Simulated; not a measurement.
Raman lines of transverse zone-centre modes from plane-wave PAW r²SCAN:

ω (cm⁻¹): 137 (m), 157 (w), 208 (w), 215 (m), 218 (m), 221 (w), 238 (w), 247 (s), 268 (m), 322 (w), 347 (m), 353 (vs), 356 (m), 357 (vs), 359 (vw), 399 (m)

### Question
Which compound is it?
A. TiPbO3, P4mm (Ti on 1b, Pb on 1a, O on 2c, O on 1b)
B. CaF2, Pnma (Ca on 4c, F on 4c, F on 4c)
C. CdO, rock salt
D. LiTaO3, R3c (Li on 6a, Ta on 6a, O on 18b)

### Answer
B, CaF2, Pnma (Ca on 4c, F on 4c, F on 4c)

The first step of the workflow began from a Materials Project structure, measured or hypothetical; the Crystallography Open Database copy checked does not list it. It is not the phase usual at ambient conditions (space group No. 225). The cell was relaxed with r²SCAN under the symmetry of its start; its stability against distortions is not shown here.

Potentials: the earlier of the program's two PAW sets. The files were generated under PBE; for other functionals the program regenerates the frozen cores, and for LDA and PBEsol the local potential too.
